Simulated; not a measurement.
Strain and the gap of TlF (rocksalt)

TlF built on the rocksalt prototype, relaxed with r2SCAN in a PAW code. Space group Fm-3m (No. 225), cubic; a = 5.566 Å in the conventional setting, 21.55 Å³ an atom. Around Tl lie 6 F at 2.78 Å; around F lie 6 Tl at 2.78 Å.

The axes x, y and z are those of this cell:
```xyz
2
Lattice="0.0000 2.7830 2.7830 2.7830 0.0000 2.7830 2.7830 2.7830 0.0000" Properties=species:S:1:pos:R:3 pbc="T T T"
Tl    0.0000    0.0000    0.0000
F     2.7830    2.7830    2.7830
```

Unstrained: PBE gives a direct gap of 2.037 eV at L. r2SCAN gives a direct gap of 2.377 eV at L. With HSE06 the gap is 2.982 eV and direct, at L. Meshes: PBE 8×8×8, r2SCAN 8×8×8, HSE06 6×6×6. Strains are changes of length per length. After each strain the atoms were relaxed again with r2SCAN within the symmetry that the strain leaves, so tilts or polar shifts that break it weren't tested; points keep the names that they have in the unstrained zone. Simulation only: spin-unpolarised, and no claim that this is the phase found in nature.

Changes of the least gap in eV (an overlap counts as a negative gap):

| strain | volume change (%) | space group | PBE | r2SCAN | HSE06 | energy rise, r2SCAN (meV/atom) |
| --- | --- | --- | --- | --- | --- | --- |
| uniaxial +3.95 % along [111] | +3.9 | R-3m | +0.089 | +0.088 | +0.107 | 4.7 |
| biaxial +5.93 % in x and y, z held | +12.2 | I4/mmm | +0.338 | +0.338 | +0.422 | 33.9 |
| uniaxial +1.84 % along x | +1.8 | I4/mmm | +0.060 | +0.060 | +0.073 | 1.4 |

Uniaxial +3.95 % along [111], other directions held. HSE06: the gap goes from 2.982 to 3.089 eV (+0.107 eV). Stress change with r2SCAN, compression positive: xx -1.40, yy -1.40, zz -1.40, xy -0.19, xz -0.19, yz -0.19 GPa.

Biaxial +5.93 % in x and y, z held. HSE06: the gap goes from 2.982 to 3.404 eV (+0.422 eV). Stress change with r2SCAN, compression positive: xx -3.52, yy -3.52, zz -2.42 GPa.

Uniaxial +1.84 % along x, other directions held. HSE06: the gap goes from 2.982 to 3.055 eV (+0.073 eV). Stress change with r2SCAN, compression positive: xx -1.10, yy -0.43, zz -0.43 GPa.

Spin-orbit coupling is left out; in compounds of Pb, Bi, Tl or Hg it can lower a gap by up to about 1 eV, split its edges or invert the bands.

The meshes of the hybrids are coarse, so their gaps aren't converged to the digits shown.

Wall-clock times with 2 atoms in the input: PBE single point (4 runs), 0.54 to 1.8 s each; r2SCAN single point (4 runs), 1.2 to 3.9 s each; HSE06 single point (4 runs), 24 to 60 s each. They ran on 4 threads of Arm Neoverse N1 or Arm Neoverse V1. Launch command of the longest: `dft run input.yaml --threads 4 --pin off --max-ram 3686MiB --backend cpu --events-out ev --progress --plain --runs-dir out`. This isn't a like-for-like benchmark. The hosts were shared, so the times are rough. The program was a development build.
